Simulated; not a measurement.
Data:

GaN:
```
GaN
1.0
    3.11189     0.00000     0.00000
   -1.55594     2.69497     0.00000
    0.00000     0.00000     7.35096
Ga N
3 3
Cartesian
  0.77797   1.34749   1.22516
  1.55594   0.00000   3.67548
 -0.77797   1.34749   6.12580
  0.77797   1.34749   4.90064
  1.55594   0.00000   0.00000
 -0.77797   1.34749   2.45032
```

This is the r²SCAN+D4-relaxed structure.

All from DFT-r²SCAN+D4 with PAW potentials, unless another level is named. Give the Bader charges.

Ga +1.64, N -1.64 e.

Space group P6_422. The start of the workflow was typed in or built on a structure type; neither database checked (COD, Materials Project) lists it. It is not the phase usual at ambient conditions (space group No. 186, 216). Symmetry was held in the r²SCAN+D4 relaxation; its stability against distortions is not shown here. The volume moved by -23 % from the start of the relaxation.

Potentials: the later of the program's two PAW sets.
